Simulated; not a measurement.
## Fixed-spin-moment curve of ThMn₂Si₂

ThMn₂Si₂ is taken as an experimental structure (space group I4/mmm), 5 atoms in the cell. Source: COD entry 2310520; the sample's temperature and pressure aren't taken into account, and it need not be the stable phase.

```
Th Si Mn
1.0
    -2.01050    2.01050    5.24650
     2.01050   -2.01050    5.24650
     2.01050    2.01050   -5.24650
Th Si Mn
1 2 2
Direct
  0.00000 0.00000 0.00000
  0.38600 0.38600 0.00000
  0.61400 0.61400 0.00000
  0.75000 0.25000 0.50000
  0.25000 0.75000 0.50000
```

Site labels below count the atoms in this order, from 1.

These are results of DFT, r2SCAN, PAW, plane waves, scalar-relativistic, not measurements.

```yaml
plane_wave_cutoff: 500 eV
k_point_mesh: 5×5×7 (Γ-centred)
occupations: Fermi–Dirac smearing, 0.05 eV
valence_electrons: 50
```

The total moment includes the space between the atomic spheres.

r2SCAN tends to overstate moments and magnetic energies in itinerant metals.

For a metal this mesh leaves errors of several meV/atom. The mesh has less symmetry than the lattice, which lowers the symmetry of the run.

Each run fixes N↑ − N↓ and starts with that moment spread in parallel over the Mn atoms; no search for lower states follows. F is the free energy per cell, and F(lowest) that of the lowest run, the runs with a free moment included. Each row is one local solution, which need not be the lowest state at that M. The run at M = 0 starts without moments and gives the spin-unpolarised solution; a state with cancelling moments wasn't tried, and may lie lower. The program warns that the SCF threshold is loose for stress, so pressures can be off by 0.1 GPa or more.

The run at M = 4.73 μB took 37 s on 2 threads of Arm Neoverse V1 (shared host), peak memory 0.76 GiB.

```json
{"fixed M (μB/cell)": "0.00", "F − F(lowest) (meV/cell)": "1920", "moments of Th1 Mn4 Mn5 (μB)": "0.00 0.00 0.00", "absolute moment (μB)": "0.00", "pressure (GPa)": "-9.5"}
{"fixed M (μB/cell)": "1.18", "F − F(lowest) (meV/cell)": "1247", "moments of Th1 Mn4 Mn5 (μB)": "-0.17 0.84 0.84", "absolute moment (μB)": "3.10", "pressure (GPa)": "-5.9"}
{"fixed M (μB/cell)": "2.37", "F − F(lowest) (meV/cell)": "816", "moments of Th1 Mn4 Mn5 (μB)": "-0.28 1.69 1.69", "absolute moment (μB)": "4.62", "pressure (GPa)": "-6.0"}
{"fixed M (μB/cell)": "3.55", "F − F(lowest) (meV/cell)": "244", "moments of Th1 Mn4 Mn5 (μB)": "-0.19 2.13 2.13", "absolute moment (μB)": "5.33", "pressure (GPa)": "-4.0"}
{"fixed M (μB/cell)": "4.73", "F − F(lowest) (meV/cell)": "53", "moments of Th1 Mn4 Mn5 (μB)": "-0.10 2.55 2.55", "absolute moment (μB)": "6.02", "pressure (GPa)": "-1.4"}
{"fixed M (μB/cell)": "5.92", "F − F(lowest) (meV/cell)": "21", "moments of Th1 Mn4 Mn5 (μB)": "-0.10 3.08 3.08", "absolute moment (μB)": "7.18", "pressure (GPa)": "3.8"}
{"fixed M (μB/cell)": "7.10", "F − F(lowest) (meV/cell)": "58", "moments of Th1 Mn4 Mn5 (μB)": "0.01 3.41 3.41", "absolute moment (μB)": "7.86", "pressure (GPa)": "7.8"}
{"fixed M (μB/cell)": "8.28", "F − F(lowest) (meV/cell)": "515", "moments of Th1 Mn4 Mn5 (μB)": "0.22 3.63 3.63", "absolute moment (μB)": "8.68", "pressure (GPa)": "11.2"}
{"fixed M (μB/cell)": "9.47", "F − F(lowest) (meV/cell)": "1355", "moments of Th1 Mn4 Mn5 (μB)": "0.44 3.82 3.82", "absolute moment (μB)": "9.72", "pressure (GPa)": "15.6"}
```

The lowest fixed-moment run is the one at M = 5.92 μB (21 meV). With the constraint released: “parallel moments scaled by 0.1, free total moment [Mn4 0.45, Mn5 0.45 μB]” ends at 6.47 μB, 0 meV; “parallel moments, free total moment [Mn4 4.50, Mn5 4.50 μB]” ends at 6.47 μB, 0 meV. No free run was started from opposed moments. At M = 1.18, 2.37, 3.55 μB the absolute moment far exceeds M, as opposite spins partly cancel within or between atoms, so the M = 0 row needn't join the others. The k-mesh has less symmetry than the lattice, and differences of a few meV aren't converged.
